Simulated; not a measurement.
RbCdF₃ (cubic perovskite, Pm-3m) under volume change, PBEsol (plane waves, PAW), scaled uniformly.

```csv
V (Å³/atom),E − E(relaxed) (meV/atom),P (GPa),gap on the k-mesh (eV)
15.619,32.5,7.41,3.12
16.134,13.6,4.48,3.10
16.649,3.2,2.04,3.08
17.164,0.0,-0.01,3.05
17.679,2.9,-1.72,3.03
18.194,10.8,-3.15,2.99
18.709,22.8,-4.34,2.96
```

**Question.** What does a third-order Birch–Murnaghan fit give for V₀, B₀ and B′?

**Answer.** V₀ = 17.16 Å³/atom, B₀ = 62.3 GPa, B′ = 4.9.

**Question.** How does the gap respond to pressure near equilibrium?

**Answer.** dE_g/d ln V ≈ -0.9 eV, so dE_g/dP = −(dE_g/d ln V)/B₀ ≈ 14 meV/GPa (for the gap sampled on this mesh).

The workflow started from a Materials Project entry (that database holds measured and hypothetical structures alike); the Crystallography Open Database copy checked does not list it. Whether it is the stable phase at ambient conditions was not checked. The PBEsol relaxation kept the symmetry of its start; whether a distortion lowers the energy is not shown. Scalar-relativistic: spin–orbit coupling is off unless named, which matters more the heavier the elements.

Potentials: the later of the program's two PAW sets.
